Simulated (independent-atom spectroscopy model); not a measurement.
# Angle-resolved photoemission from 5.1 nm TaN on Al₂O₃

Calculated: angle-resolved photoelectron peak ratio of a uniform film on a substrate, with effective attenuation lengths from TPP-2M inelastic mean free paths (nominal band gaps) corrected for elastic scattering by the single-scattering albedo, Dirac-Hartree-Slater cross sections, magic-angle geometry in the dipole approximation. Angles are from the surface normal. Film TaN (13.62 g/cm³) on Al₂O₃ (3.95 g/cm³), photon energy 1486.7 eV, peaks Ta 4d5/2 (film) and O 1s (substrate).

Attenuation lengths: 1.41 nm for the film peak in the film, 1.13 nm for the substrate peak in the film and 2.06 nm in the substrate.

The ratio is R = R∞·[1 − exp(−d/(L_f cos θ))]/exp(−d/(L_s cos θ)), with L_f and L_s the first two lengths and R∞ = 1.304 the ratio of the bulk signals, which holds the third.

```tsv
emission angle (°)	film/substrate ratio
0	114
10	123
20	153
30	232
```
